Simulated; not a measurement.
Given:

BaTiO3:
```cif
data_BaO3Ti
_chemical_formula_sum 'Ba1 Ti1 O3'
_space_group_name_H-M_alt 'Pm-3m'
_space_group_IT_number 221
_space_group_name_Hall '-P 4 2 3'
_cell_length_a 3.93456
_cell_length_b 3.93456
_cell_length_c 3.93456
_cell_angle_alpha 90.000
_cell_angle_beta 90.000
_cell_angle_gamma 90.000
loop_
_atom_site_label
_atom_site_type_symbol
_atom_site_symmetry_multiplicity
_atom_site_Wyckoff_symbol
_atom_site_fract_x
_atom_site_fract_y
_atom_site_fract_z
_atom_site_occupancy
Ba1 Ba 1 a 0.00000 0.00000 0.00000 1
Ti1 Ti 1 b 0.50000 0.50000 0.50000 1
O1 O 3 c 0.00000 0.50000 0.50000 1
```

This is the LDA-relaxed structure.

**Question.** All from plane-wave PAW LDA, unless another level is named. Give the electronic dielectric constant ε∞ (DFPT).

**Answer.** 6.72.

**Question.** Give the Born charges (a third of the trace).

**Answer.** Ba +2.78, Ti +7.35, O -3.38 e.

This is a known high-temperature phase of the composition, computed here at zero pressure and temperature. The LDA relaxation kept the symmetry of its start. At this level the phase is dynamically unstable (imaginary phonons). The run is not spin-polarised. Spin–orbit coupling is left out wherever it is not named.

Potentials: the later of the program's two PAW sets.
